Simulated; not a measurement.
**Pa₃Ir (antiAuCu3 structure)**

Level of theory: DFT, PBE+U (U_eff = 3 eV on Pa 5f), scalar-relativistic, collinear spin; plane waves to 420 eV with PAW datasets, Γ-centred 4×4×4 mesh, 0.05 eV Gaussian smearing. The datasets are the program's generated set soft_2.

```
Pa Ir
1.0
     4.68531    0.00000    0.00000
     0.00000    4.68531    0.00000
     0.00000    0.00000    4.68531
Pa Ir
3 1
Direct
  0.00000 0.50000 0.50000
  0.50000 0.50000 0.00000
  0.50000 0.00000 0.50000
  0.00000 0.00000 0.00000
```

The structure was built from a prototype; whether the compound forms in it isn't claimed.

Starting moments: Pa 1.2 μB on each such atom, all parallel.

The open shells were started in several ways at this geometry.

Q: Which starts reach the lowest state found, and how high do the others end?
- carried from the relaxation
- from atoms, symmetry kept, no search for lower states
- from atoms, default search
- typed occupation matrices (real harmonics drawn at random), symmetry off
- typed occupation matrices (random orbitals), symmetry off
- from atoms, wider search

A: 
| start | above the lowest (meV/atom) | gap on the mesh (eV) | P (GPa) | largest spin moment (μB) | natural occupations | electrons by representation |
| --- | --- | --- | --- | --- | --- | --- |
| carried from the relaxation | 0.0 | metal | -0.7 | 1.22 | Pa1 up: 0.05 0.05 0.06 0.06 0.06 0.06 0.91; Pa1 down: 0.01 0.03 0.03 0.03 0.03 0.04 0.05; Pa2 up: 0.05 0.05 0.06 0.06 0.06 0.06 0.91; Pa2 down: 0.01 0.03 0.03 0.03 0.03 0.04 0.05 | 1.0 in T2u |
| from atoms, symmetry kept, no search for lower states | 184.9 | metal | -8.6 | 0.28 | Pa1 up: 0.05 0.07 0.08 0.08 0.16 0.16 0.17; Pa1 down: 0.04 0.06 0.06 0.06 0.10 0.10 0.10; Pa2 up: 0.05 0.07 0.08 0.08 0.16 0.16 0.17; Pa2 down: 0.04 0.06 0.06 0.06 0.10 0.10 0.10 | 0.3 in T1u |
| from atoms, default search | 0.0 | metal | -0.7 | 1.22 | Pa1 up: 0.05 0.05 0.06 0.06 0.06 0.06 0.91; Pa1 down: 0.01 0.03 0.03 0.03 0.03 0.04 0.05; Pa2 up: 0.05 0.05 0.06 0.06 0.06 0.06 0.91; Pa2 down: 0.01 0.03 0.03 0.03 0.03 0.04 0.05 | 1.0 in T2u |
| typed occupation matrices (real harmonics drawn at random), symmetry off | 105.6 | metal | -0.3 | 1.20 | Pa1 up: 0.04 0.05 0.05 0.06 0.10 0.10 0.81; Pa1 down: 0.01 0.03 0.03 0.04 0.04 0.04 0.04; Pa2 up: 0.03 0.04 0.05 0.07 0.08 0.08 0.89; Pa2 down: 0.01 0.02 0.03 0.03 0.04 0.04 0.04 | 0.8 in A2u |
| typed occupation matrices (random orbitals), symmetry off | 23.3 | metal | -0.5 | 1.23 | Pa1 up: 0.05 0.05 0.06 0.06 0.07 0.08 0.90; Pa1 down: 0.01 0.02 0.03 0.03 0.03 0.04 0.04; Pa2 up: 0.05 0.05 0.05 0.06 0.06 0.06 0.92; Pa2 down: 0.01 0.02 0.03 0.03 0.03 0.04 0.04 | 1.0 in T2u |
| from atoms, wider search | 0.0 | metal | -0.7 | 1.22 | Pa1 up: 0.05 0.05 0.06 0.06 0.06 0.06 0.91; Pa1 down: 0.01 0.03 0.03 0.03 0.03 0.04 0.05; Pa2 up: 0.05 0.05 0.06 0.06 0.06 0.06 0.91; Pa2 down: 0.01 0.03 0.03 0.03 0.03 0.04 0.05 | 1.0 in T2u |

3 of 6 starts end within 2 meV/atom of the lowest state.

Representations are the program's labels for the first open shell's part-filled spin channel, by the site's point group or the nearest higher one; shares under 0.25 are left out.

«typed occupation matrices (real harmonics drawn at random), symmetry off» didn't keep its typed occupations; «typed occupation matrices (random orbitals), symmetry off» didn't keep its typed occupations

Of the lowest state: Open d and f shells can converge to several self-consistent states; each row is the one that its run reached. These numbers lack spin–orbit coupling. Site moments are of spin, integrated over atomic spheres. A displaced or strained copy of the relaxed cell lay 0.6 meV/atom lower, so on this mesh the structure isn't a minimum; in a metal a finer mesh can change so small a difference. Outside insulating oxides and halides a U of this size tends to overlocalise the f electrons and swell the cell by several per cent or more; the magnetism that it makes in a metal isn't a prediction either. The k-mesh is coarse, so small energy differences aren't converged.

Timing: 8 of the runs behind this (inputs of 4 atoms) took 9.8 s to 5 min of wall time each (median 59 s), on 2 threads (processor not recorded). The program was a development build.
